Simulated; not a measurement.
## Formation energy of ThTe2 (fluorite structure)

The computed numbers are results of PBE, scalar-relativistic (no spin polarisation) in a plane-wave PAW code at 420 eV, 8×8×8 k-mesh, Gaussian smearing of 0.05 eV. The datasets are the program's generated set soft_2.

The start was a prototype's sites filled with these elements, not a measured cell.

The structure is cubic, space group Fm-3m (No. 225). Conventional cell: a = 7.544 Å, b = 7.544 Å, c = 7.544 Å, α = 90.00°, β = 90.00°, γ = 90.00°. Th (site symmetry m-3m) is surrounded by 8 Te at 3.27 Å. Te (site symmetry -43m) has 4 Th at 3.27 Å as nearest neighbours. (Shells end 15 % past the nearest neighbour.)

The elements were computed in their standard states with the same datasets, cutoff and functional (metals past bismuth relaxed, though not below 94.5 % of their measured volumes, the rest of the way estimated from pressure and bulk modulus). Absolute energies hang on the potentials; compare differences alone.

Energy of the relaxed cell (3 atoms, smearing extrapolated to zero): -27197.010 eV. Elements, in eV/atom: Th -13233.677, Te -6979.958.

Question: What is the formation energy?

Answer: [-27197.010 − (1 × -13233.677 + 2 × -6979.958)] / 3 = -1.14 eV/atom, or -110 kJ per mole of atoms.

The value is for 0 K, without zero-point energy. A negative value shows stability against the elements alone, not against other compounds or structures.

Bader charges against formal ones: Th +1.92 (+4), Te −0.96 (−2). The cations give up 48 % of the formal charge; Bader charges stay under formal ones because the anions' density reaches into the cations' basins, the more so the higher the formal charge and the softer the anion.

Formal charges Th⁴⁺, Te²⁻ balance and leave closed shells on every ion, so a band insulator is expected, and the gap is 0.86 eV.

Semilocal functionals underestimate band gaps, commonly by a third or more. Scalar-relativistic only: spin–orbit splittings of the heavy atoms' levels are missing.

Timing: 8 of the runs behind this (PBE single point; inputs of 3 atoms) took 3.5 to 23 s of wall time each (median 3.6 s), on 2 threads (processor not recorded). Launch command: `dft run input.yaml --threads 2 --pin off --max-ram 3072MiB --backend cpu --events-out ev --progress --plain --runs-dir out`. The program was a development build.
